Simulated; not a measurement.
CaCu₅:
```xyz
6
Lattice="5.1238 0.0000 0.0000 -2.5619 4.4374 0.0000 0.0000 0.0000 4.0462" Properties=species:S:1:pos:R:3 pbc="T T T"
Ca     0.0000     0.0000     0.0000
Cu     0.0000     2.9582     0.0000
Cu     2.5619     1.4791     0.0000
Cu     2.5619     0.0000     2.0231
Cu     1.2810     2.2187     2.0231
Cu    -1.2810     2.2187     2.0231
```

Relaxed with PBE. Special points in fractions of this cell's reciprocal vectors: Γ (0.000, 0.000, 0.000); M (0.500, 0.000, 0.000); K (0.333, 0.333, 0.000); A (0.000, 0.000, 0.500); L (0.500, 0.000, 0.500); H (0.333, 0.333, 0.500).

**Question.** List the band energies nearest the Fermi level at these points for PBE (plane waves, PAW).

**Answer.** In eV from the Fermi level; about four levels below and three above (degenerate sets whole), none deeper than 8.9 eV; points with the same levels are listed once.

| k | below | above |
|---|---|---|
| Γ | -1.63 -1.60 -1.60 -0.43 | 0.48 0.48 0.67 |
| M | -2.19 -1.60 -0.41 -0.22 | 1.74 2.52 2.90 |
| K | -2.14 -2.14 -1.77 -1.60 | 1.95 2.35 2.35 |
| A | -1.65 -1.65 -1.63 -0.18 | 0.20 0.20 1.00 1.00 |
| L | -1.65 -1.65 -1.59 -1.08 | 0.98 1.14 1.23 |
| H | -1.84 -1.84 -1.17 -1.17 -0.08 | 0.02 3.57 3.57 |

Space group P6/mmm. The workflow started from a Materials Project entry (that database holds measured and hypothetical structures alike); the Crystallography Open Database copy checked does not list it. Its standing as an ambient phase is unchecked. Symmetry was held in the PBE relaxation; its stability against distortions is not shown here. The run is not spin-polarised.

Potentials: the later of the program's two PAW sets.
